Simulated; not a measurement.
NaCuO$_{2}$:
```cif
data_Cu2Na2O4
_chemical_formula_sum 'Na2 O4 Cu2'
_space_group_name_H-M_alt 'C2/m'
_space_group_IT_number 12
_space_group_name_Hall '-C 2y'
_cell_length_a 6.66454
_cell_length_b 2.77135
_cell_length_c 6.12192
_cell_angle_alpha 90.000
_cell_angle_beta 120.294
_cell_angle_gamma 90.000
loop_
_atom_site_label
_atom_site_type_symbol
_atom_site_symmetry_multiplicity
_atom_site_Wyckoff_symbol
_atom_site_fract_x
_atom_site_fract_y
_atom_site_fract_z
_atom_site_occupancy
Na1 Na 2 c 0.50000 0.50000 0.50000 1
O1 O 4 i 0.07953 0.50000 0.22975 1
Cu1 Cu 2 a 0.00000 0.00000 0.00000 1
```
(The calculation used a cell of 4 atoms; values per cell refer to that cell.)

Relaxed at zero pressure with PBE (plane waves, PAW).

**Question.** The volume is lowered by 9 % and shape and atoms relax at that volume. What pressure results, and how do the axes share the change?

**Answer.** 5.6 GPa; a -6.0 %, b -0.8 %, c -1.8 %; the energy rises by 18 meV/atom.

**Question.** Give the new structure.

**Answer.** 
Space group C2/m (No. 12); a = 6.265 Å, b = 2.748 Å, c = 6.010 Å, α = 90.00°, β = 120.83°, γ = 90.00°

```
atom  site  symmetry       x       y       z
----  ----  --------  ------  ------  ------
Na      2d       2/m  0.0000  0.5000  0.5000
O       4i         m  0.1656  0.5000  0.2281
Cu      2a       2/m  0.0000  0.0000  0.0000
```

The phase is kept; no other phase was compared at this pressure.

The workflow started from an entry of the Crystallography Open Database (COD). Whether it is the stable phase at ambient conditions was not checked. The PBE relaxation kept the symmetry of its start; whether a distortion lowers the energy is not shown. The run is not spin-polarised. No Hubbard U is applied.

Potentials: the later of the program's two PAW sets.
